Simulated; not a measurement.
## Computed properties of Ge

Ge:
```xyz
34
Lattice="0.0000 7.6226 7.6226 7.6226 0.0000 7.6226 7.6226 7.6226 0.0000" Properties=species:S:1:pos:R:3 pbc="T T T"
Ge     0.0000     0.0000     0.0000
Ge     3.8113     3.8113     3.8113
Ge     5.2135    10.0318    10.0318
Ge     9.0248     9.0248    13.8431
Ge    10.0318     5.2135    10.0318
Ge    13.8431    13.8431    13.8431
Ge     5.2135     5.2135     5.2135
Ge     9.0248    13.8431     9.0248
Ge    10.0318    10.0318     5.2135
Ge    13.8431     9.0248     9.0248
Ge     7.5522    10.5571    10.5571
Ge     8.4995     3.7409     6.7458
Ge     7.6931     4.6882    10.5571
Ge     6.7458    11.5044     6.7458
Ge     7.5522     4.6882     4.6882
Ge     8.4995    11.5044     8.4995
Ge     7.6931    10.5571     4.6882
Ge     6.7458     3.7409     8.4995
Ge    10.5571     7.5522    10.5571
Ge     6.7458     8.4995     3.7409
Ge    10.5571     7.6931     4.6882
Ge     6.7458     6.7458    11.5044
Ge     4.6882     7.5522     4.6882
Ge     8.4995     8.4995    11.5044
Ge     4.6882     7.6931    10.5571
Ge     8.4995     6.7458     3.7409
Ge    10.5571    10.5571     7.5522
Ge     3.7409     6.7458     8.4995
Ge     4.6882    10.5571     7.6931
Ge    11.5044     6.7458     6.7458
Ge     4.6882     4.6882     7.5522
Ge    11.5044     8.4995     8.4995
Ge    10.5571     4.6882     7.6931
Ge     3.7409     8.4995     6.7458
```

Space group Fd-3m (No. 227); conventional cell a = 15.2453 Å, b = 15.2453 Å, c = 15.2453 Å, α = 90.00°, β = 90.00°, γ = 90.00°.

Method: PBEsol (plane waves, PAW). The cell and atoms are relaxed at this level. Other levels are named where they apply.

### Cell and energy

```
Property              Value
---------------  ----------
Volume per atom    26.05 Å³
Density          4.63 g/cm³
```

### Electronic structure

```
Property                                                      Result
----------------------------  --------------------------------------
Band gap                                            0.73 eV (direct)
Valence-band maximum                                            at L
Conduction-band minimum                  at L (4 equivalent valleys)
Electron effective mass       0.16, 0.16, 0.21 mₑ (principal values)
Hole effective mass            0.25, 0.25, 2.3 mₑ (principal values)
HSE06 gap on the PBEsol cell                                 1.43 eV
```

### Mechanics

```
Property                                                                      Result
--------------------------------------------  --------------------------------------
Bulk modulus (Birch–Murnaghan fit)                                          59.1 GPa
Pressure derivative B′                                                           4.8
Elastic constants (relaxed ions, GPa)              C11 = 111, C12 = 33.2, C44 = 38.6
Mechanical stability                          stable (all eigenvalues of C positive)
Hill bulk and shear moduli                                         59.2 and 38.8 GPa
Young's modulus                                                             95.6 GPa
Poisson's ratio                                                                 0.23
Debye temperature from the elastic constants                                   322 K
```

### Phonons

```
Property                                        Value
-----------------------------  ----------------------
Highest zone-centre frequency               281 cm^-1
Zone-centre stability          no imaginary mode at Γ
```

The workflow started from a Materials Project entry (that database holds measured and hypothetical structures alike). Its sites differ from those of the usual phase in this space group: another stacking or structure type. The cell was relaxed with PBEsol under the symmetry of its start. Spin–orbit coupling is left out wherever it is not named.

Potentials: the earlier of the program's two PAW sets. The files were generated under PBE; for other functionals the program regenerates the frozen cores, and for LDA and PBEsol the local potential too.
